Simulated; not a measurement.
YCuO2:
```cif
data_Cu3O6Y3
_chemical_formula_sum 'Y3 Cu3 O6'
_space_group_name_H-M_alt 'R-3m :H'
_space_group_IT_number 166
_space_group_name_Hall '-R 3 2"'
_cell_length_a 3.55524
_cell_length_b 3.55524
_cell_length_c 17.12405
_cell_angle_alpha 90.000
_cell_angle_beta 90.000
_cell_angle_gamma 120.000
loop_
_atom_site_label
_atom_site_type_symbol
_atom_site_symmetry_multiplicity
_atom_site_Wyckoff_symbol
_atom_site_fract_x
_atom_site_fract_y
_atom_site_fract_z
_atom_site_occupancy
Y1 Y 3 b 0.00000 0.00000 0.50000 1
Cu1 Cu 3 a 0.00000 0.00000 0.00000 1
O1 O 6 c 0.00000 0.00000 0.10671 1
```
(The calculation used a cell of 4 atoms; values per cell refer to that cell.)

Relaxed at zero pressure with DFT-PBE with PAW potentials.

Task: The volume is raised by 9 % and shape and atoms relax at that volume. What pressure results, and how do the axes share the change?

Result: -8.2 GPa; a 3.6 %, b 3.6 %, c 1.5 %; the energy rises by 39 meV/atom.

Task: The gap sampled on the k-mesh is 2.68 eV before. And after?

Result: 2.40 eV.

Task: Give the new structure.

Result: 
Space group R-3m, hexagonal axes (No. 166); a = 3.6837 Å, b = 3.6837 Å, c = 17.3858 Å, α = 90.00°, β = 90.00°, γ = 120.00°

```csv
atom,site,symmetry,x,y,z
Y,3b,-3m,0.0000,0.0000,0.5000
Cu,3a,-3m,0.0000,0.0000,0.0000
O,6c,3m,0.0000,0.0000,0.1072
```

The phase is kept; no other phase was compared at this pressure.

The first step of the workflow began from a Materials Project structure, measured or hypothetical; the Crystallography Open Database copy checked does not list it. Its standing as an ambient phase is unchecked. Symmetry was held in the PBE relaxation; whether a distortion lowers the energy is not shown. No spin polarisation was allowed. No Hubbard U is applied. Spin–orbit coupling is left out wherever it is not named.

Potentials: the later of the program's two PAW sets.
